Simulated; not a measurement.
According to PBEsol (plane waves, PAW), Mg₃TiNO₃ in the tetragonal phase (P4/mmm; Pearson symbol tP8) relaxes to a = 2.957 Å, c = 8.589 Å. Ti has 6 nearest neighbours from 2.09 Å (octahedral); N has 6 nearest neighbours from 2.09 Å (octahedral); Mg on 2h has 6 nearest neighbours from 2.09 Å (octahedral); O on 2g has 6 nearest neighbours from 2.09 Å (octahedral). Its formation energy from the elements is -2416 meV/atom, with no fitted shifts.

Electronic character: metallic (no gap). The magnetic state found is non-magnetic (starting moments vanished).

An equation-of-state fit gives a bulk modulus of 184 GPa. The relaxed-ion elastic constants in GPa are C11 = 407, C12 = 90.5, C13 = 94.8, C33 = 313, C44 = 150, C66 = 146. The elastic constants imply a Debye temperature near 932 K. The highest mode at Γ lies at 608 cm⁻¹.

The start of the workflow was typed in or built on a structure type; neither database checked (COD, Materials Project) lists it. Whether it is the stable phase at ambient conditions was not checked. The PBEsol relaxation kept the symmetry of its start; its stability against distortions is not shown here. The workflow began spin-polarised and lost its moments. The compound may be a true metal, but semilocal functionals without U, or a wrong spin order, can also close a gap. As this level gives no gap, shear constants depend on the k-mesh and smearing (Fermi–Dirac, 0.1 eV here). As this level gives no gap, phonon frequencies hold no LO–TO term and depend on the k-mesh and smearing (Fermi–Dirac, 0.1 eV here). The references are the lowest solids computed at this level, not always the standard phases (solids in place of the gases).

Potentials: the earlier of the program's two PAW sets. The files were generated under PBE; for other functionals the program regenerates the frozen cores, and for LDA and PBEsol the local potential too.
